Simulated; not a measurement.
TaGeN$_{4}$Si:
```yaml
crystal:
  lattice:
    - [2.99656, 0.00000, 0.00000]
    - [-1.49828, 2.59509, 0.00000]
    - [0.00000, 0.00000, 41.00000]
  atoms:
    - { symbol: N, position: [0.66667, 0.33333, 0.41313] }
    - { symbol: Si, position: [0.00000, 0.00000, 0.42441] }
    - { symbol: N, position: [0.00000, 0.00000, 0.46684] }
    - { symbol: Ta, position: [0.33333, 0.66667, 0.49709] }
    - { symbol: N, position: [0.00000, 0.00000, 0.52712] }
    - { symbol: Ge, position: [0.00000, 0.00000, 0.57228] }
    - { symbol: N, position: [0.66667, 0.33333, 0.58687] }
```
The run is spin-polarised, in the one order tried: ferromagnetic.
Free-standing layer in the xy plane with vacuum along z and no interaction between images.

Relaxed with r²SCAN+D4.

Question: All from r²SCAN+D4 (plane waves, PAW), unless another level is named. Give the net moment.

Answer: 0.12 μB per atom.

Question: Next, the Bader charges?

Answer: N -2.34 to -1.58, Si +3.14, Ta +2.20, Ge +2.13 e.

Space group P3m1 (Janus MA2Z4-type). The layer was typed in or built on a layer type; whether it exists free-standing was not checked. The r²SCAN+D4 relaxation kept the symmetry of its start; whether a distortion lowers the energy is not shown. Magnetic state: ferromagnetic, the only order run, not a proven ground state. The cell computed holds one magnetic atom, so no antiferromagnetic order was within reach. Other orbital occupations within this spin state were not tried. No Hubbard U is applied. Spin–orbit coupling is left out wherever it is not named.

Potentials: the later of the program's two PAW sets.
